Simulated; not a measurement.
Gd (hcp (Mg type), P6_3/mmc) at seven volumes, PBEsol in a plane-wave PAW code, shape and atoms relaxed at each. One row is withheld.

| V (Å³/atom) | P (GPa) |
|---|---|
| 27.869 | ? |
| 28.788 | 2.57 |
| 29.707 | 1.20 |
| 30.626 | 0.00 |
| 31.544 | -1.05 |
| 32.463 | -1.97 |
| 33.382 | -2.77 |

Problem. Fit the shown pressures and predict the withheld one.

Solution. P = (3/2)B₀(x^(7/2) − x^(5/2))[1 + (3/4)(B′ − 4)(x − 1)] with x = (V₀/V)^(2/3). Least squares on the six rows gives V₀ = 30.625 Å³/atom, B₀ = 37.4 GPa, B′ = 3.46. At V = 27.869, x = 1.0649 and P = 4.15 GPa. The run itself gave 4.12 GPa.

The PBEsol relaxation kept the symmetry of its start, as lowered by the spin order. The final state is antiferromagnetic, chosen from 5 collinear starts compared on coarse meshes (ties went to the first, and starts can fall back to one state), not a proven ground state. Textbook magnetic order: ferromagnetic. Caveat: open 4f shells can settle in a state that is not the lowest. No Hubbard U is applied. Spin–orbit coupling is left out wherever it is not named.

Potentials: the later of the program's two PAW sets.
